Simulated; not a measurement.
Task: Monolayer RuF₂ (1H MX2-type, P-6m2 in the vacuum cell, 3 atoms) is relaxed with r²SCAN+D4 in a plane-wave PAW code. What in-plane lattice and thickness result?

Result: a = 3.057 Å; 2.73 Å between the outermost nuclei.

Band gap: 1.27 eV (direct). Valence-band maximum: at Γ. Conduction-band minimum: at Γ. Ionisation potential (Kohn–Sham): 7.61 eV. Electron effective mass, in the valley at Γ: band 1: 2.4 mₑ; band 2: 2.2 mₑ. Hole effective mass, in the valley at Γ: 1.6 mₑ. Magnetic order: ferromagnetic. Net moment: 1.33 μB per atom. Bader charges: F -0.67, Ru +1.35 e.

The layer was typed in or built on a layer type; whether it exists free-standing was not checked. Symmetry was held in the r²SCAN+D4 relaxation; its stability against distortions is not shown here. Spin order of the final state: ferromagnetic, chosen from 2 collinear starts compared on coarse meshes (ties went to the first, and starts can fall back to one state), not a proven ground state. Other orbital occupations within this spin state were not tried. No Hubbard U is applied. Spin–orbit coupling is left out wherever it is not named.

Potentials: the later of the program's two PAW sets.
